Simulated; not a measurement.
Al2ZnO4 (spinel, Fd-3m), plane-wave PAW PBEsol, all energies at zero smearing, with the estimated change up to a 700 eV cutoff added, with one set of potentials and settings (totals compare only within such a set). Cell of 14 atoms (2 Zn, 4 Al, 8 O): -13164.058 eV.

```tsv
element	reference phase	E (eV/atom)
Zn	P6_3/mmc, 2 atoms in the cell	-3280.9077
Al	Fm-3m, 1 atoms in the cell	-524.5507
O	C2/m, 4 atoms in the cell, spin-polarised	-558.3554
```

Formation energy per atom, worked out: (-13164.058 − 2×(-3280.9077) − 4×(-524.5507) − 8×(-558.3554))/14 = -2.657 eV/atom (-256 kJ per mol of atoms), at 0 K, without zero-point energy or fitted corrections.

The cell was relaxed with PBEsol under the symmetry of its start; of distortions, only those at the zone centre were tested. The references are the lowest solids computed at this level, not always the standard phases (solids in place of the gases).

Potentials: the later of the program's two PAW sets.
